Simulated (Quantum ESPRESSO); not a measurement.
CsPbBr3 (Pm-3m) under strain

```xyz
5
Lattice="5.9486 0.0000 0.0000 0.0000 5.9486 0.0000 0.0000 0.0000 5.9486" Properties=species:S:1:pos:R:3 pbc="T T T"
Cs     0.0000     0.0000     0.0000
Pb     2.9743     2.9743     2.9743
Br     2.9743     2.9743     0.0000
Br     0.0000     2.9743     2.9743
Br     2.9743     0.0000     2.9743
```
The cell was made here from a computed Materials Project entry: atoms relaxed in the unchanged cell (PBE without dispersion, pw.x of a modified build of Quantum ESPRESSO, symmetry kept). The parent is CsPbBr3 in Pm-3m. Stability against distortions was not tested.

The last row's change in full: strained by +2 % along the cube axis and by -1 % across it, atoms relaxed (PBE, pw.x of Quantum ESPRESSO); the other rows go along the same path.

Method: field gradients by the PAW reconstruction of the field gradient on a scalar-relativistic PBE ground state (Quantum ESPRESSO, JTH datasets), 20 Ha, k-mesh 4×4×4 through Γ. Values are those of the named site's first atom. Cores are frozen. Against all-electron runs on small test molecules, this scheme's |Vzz| missed by −5 % on Br. Cs, Pb had no test against all-electron runs. Spin–orbit coupling is left out, a limit on Cs, Pb.

Unchanged cell: Vzz Cs (a.u.) = 0.000, Vzz Pb (a.u.) = 0.000, Vzz Br1 (a.u.) = 2.001, Vzz Br2 (a.u.) = 2.001.

Question: How do these values move along the path (axial strain (%): -2, +2)?

Answer: 
| axial strain (%) | Vzz Cs (a.u.) | Vzz Pb (a.u.) | Vzz Br1 (a.u.) | Vzz Br2 (a.u.) |
|---|---|---|---|---|
| -2 | -0.014 | -0.691 | 1.963 | 2.007 |
| 0 | 0.000 | 0.000 | 2.001 | 2.001 |
| +2 | 0.020 | 0.660 | 2.007 | 1.986 |

As single numbers, gradients under 0.02 a.u. lie near what cutoff and mesh leave (some 0.003 a.u. in our sweeps); these rows share cutoff and mesh counts, so their differences are steadier.
